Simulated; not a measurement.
# Na₄NbAlSi₃O₁₂: ¹⁷O NMR of the central transition

Cell: a computed structure from the Materials Project (it need not be an observed phase), atoms as given.

```cif
data_Na4NbAlSi3O12
_symmetry_space_group_name_H-M 'R3c:H'
_symmetry_Int_Tables_number 161
_cell_length_a 9.0188
_cell_length_b 9.0188
_cell_length_c 21.9558
_cell_angle_alpha 90.000
_cell_angle_beta 90.000
_cell_angle_gamma 120.000
loop_
_atom_site_label
_atom_site_type_symbol
_atom_site_symmetry_multiplicity
_atom_site_Wyckoff_symbol
_atom_site_fract_x
_atom_site_fract_y
_atom_site_fract_z
Na1 Na 18 b 0.3019 0.3431 0.5803
Na7 Na 6 a 0.0000 0.0000 0.4944
Al Al 6 a 0.0000 0.0000 0.3533
Nb Nb 6 a 0.0000 0.0000 0.6457
Si Si 18 b 0.9596 0.3408 0.5863
O19 O 18 b 0.1987 0.0339 0.3112
O25 O 18 b 0.8001 0.9678 0.6918
O31 O 18 b 0.0247 0.8406 0.4116
O37 O 18 b 0.9745 0.1637 0.5877
```

One atom of each set is listed; the run and its k-mesh use a cell of 42 atoms with edges of 8.98, 8.98, 8.98 Å.

Computed with an electronic-structure code: DFT, r2SCAN, plane waves and PAW, scalar-relativistic, 500 eV cutoff, Γ-centred 3×3×3 k-points, Fermi–Dirac smearing 0.02 eV.

¹⁷O has I = 5/2 and Q = -25.58 mb (Pyykkö 2018); at 11.7 T its Larmor frequency is ν₀ = 67.6 MHz. Only the quadrupole interaction is simulated: positions count from each site's isotropic chemical shift, and J coupling is left out, as are shift anisotropy and dipolar coupling, which fast spinning averages.

(1) Give C_Q, η, the quadrupolar product P_Q = |C_Q|(1 + η²/3)^½, the second-order isotropic shift and the breadth of the pattern (fast magic-angle spinning) for each O site.

Answers

(1) 

```json
{"site": "O19", "first shell": "1 Si at 1.62 Å, 1 Al at 1.90 Å, angle 152°; also 2 Na at 2.52–2.95 Å", "C_Q (MHz)": "-4.27", "η": "0.14", "P_Q (MHz)": "4.28", "δ_QIS (ppm)": "-24.1", "breadth (kHz)": "3.63"}
{"site": "O25", "first shell": "1 Si at 1.67 Å, 1 Nb at 1.96 Å, angle 151°; also 3 Na at 2.75–3.33 Å", "C_Q (MHz)": "-3.18", "η": "0.17", "P_Q (MHz)": "3.19", "δ_QIS (ppm)": "-13.4", "breadth (kHz)": "2.03"}
{"site": "O31", "first shell": "1 Si at 1.63 Å, 1 Al at 2.02 Å, angle 147°; also 3 Na at 2.37–2.48 Å", "C_Q (MHz)": "-4.17", "η": "0.30", "P_Q (MHz)": "4.23", "δ_QIS (ppm)": "-23.6", "breadth (kHz)": "3.65"}
{"site": "O37", "first shell": "1 Si at 1.67 Å, 1 Nb at 2.05 Å, angle 142°; also 3 Na at 2.52–2.60 Å", "C_Q (MHz)": "-3.51", "η": "0.07", "P_Q (MHz)": "3.51", "δ_QIS (ppm)": "-16.2", "breadth (kHz)": "2.40"}
```

δ_QIS = −(ν_Q²/30ν₀²)[I(I+1) − 3/4](1 + η²/3) × 10⁶ ppm with ν_Q = 3|C_Q|/[2I(2I−1)]; it falls as 1/B₀² in ppm, and the breadth as 1/B₀ in kHz.

At O25, O31 and O37 V_zz points along the shorter of its two bonds, to Si (within 8°) in each case. At O19 V_zz runs parallel to the line that joins its two neighbours (within 5°).

At this cell the r2SCAN pressure is -7 GPa, so with r2SCAN the cell would shrink if it were relaxed. The entry's cell may itself be off. The largest force is 0.5 eV/Å, so the atoms aren't at the calculated equilibrium and relaxing them would move these values. Without spin–orbit coupling (the program notes it for Nb) the gradients can shift by some per cent, and by up to a factor of two, as the program warns.

A run of the calculation behind this (42 atoms in its input) took 2.2 min of wall time on one thread of Intel Xeon Platinum 8488C (Sapphire Rapids). The command was `dft run input.yaml --threads 1 --pin off --max-ram 2560MiB --backend cpu --events-out ev --progress --plain --runs-dir out`. The host was shared with other jobs. The program was a development build.
